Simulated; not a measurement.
## Property card for Cu3Sb

Cu₃Sb:
```
CELL_PARAMETERS angstrom
      4.44688     0.00000     0.00000
     -2.22344     3.85111     0.00000
      0.00000     0.00000     4.85647
ATOMIC_POSITIONS crystal
  Sb 0.00000 0.00000 0.00000
  Cu 0.00000 0.00000 0.50000
  Cu 0.33333 0.66667 0.00000
  Cu 0.66667 0.33333 0.00000
```

Space group P6/mmm (No. 191); conventional cell a = b = 4.4469 Å, c = 4.8565 Å, α = β = 90.00°, γ = 120.00°.

Method: DFT-PBEsol with PAW potentials. Structure relaxed to zero pressure with the same functional. Other levels are named where they apply.

**Cell and energy**

- Volume per atom = 20.79 Å³
- Density = 6.24 g/cm³
- Formation energy from the elements (no fitted shifts) = 0.52 eV/atom

**Electronic structure**

Electronic character: metallic (no gap)
Density of states at the Fermi level: 0.16 states/eV per atom (mean over ±0.08 eV)

**Mechanics**

- Bulk modulus (Birch–Murnaghan fit): 692 kbar
- Pressure derivative B′: 5.3
- Elastic constants (relaxed ions, GPa): C11 = 147, C12 = 65.9, C13 = 7.1, C33 = 168, C44 = -7.9
- Mechanical stability: unstable (C has a negative eigenvalue)

**Phonons**

- Highest zone-centre frequency: 292 cm⁻¹
- Zone-centre stability: unstable, softest mode 87i cm⁻¹

The start of the workflow was typed in or built on a structure type; neither database checked (COD, Materials Project) lists it. Its standing as an ambient phase is unchecked. The PBEsol relaxation kept the symmetry of its start. No spin polarisation was allowed. Its formation energy is positive at this level, so the cell may be metastable or incomplete. As this level gives no gap, shear constants depend on the k-mesh and smearing (Fermi–Dirac, 0.1 eV here). As this level gives no gap, phonon frequencies hold no LO–TO term and depend on the k-mesh and smearing (Fermi–Dirac, 0.1 eV here). The references are the lowest solids computed at this level, not always the standard phases. Spin–orbit coupling is left out wherever it is not named.

Potentials: the earlier of the program's two PAW sets. The files were generated under PBE; for other functionals the program regenerates the frozen cores, and for LDA and PBEsol the local potential too.
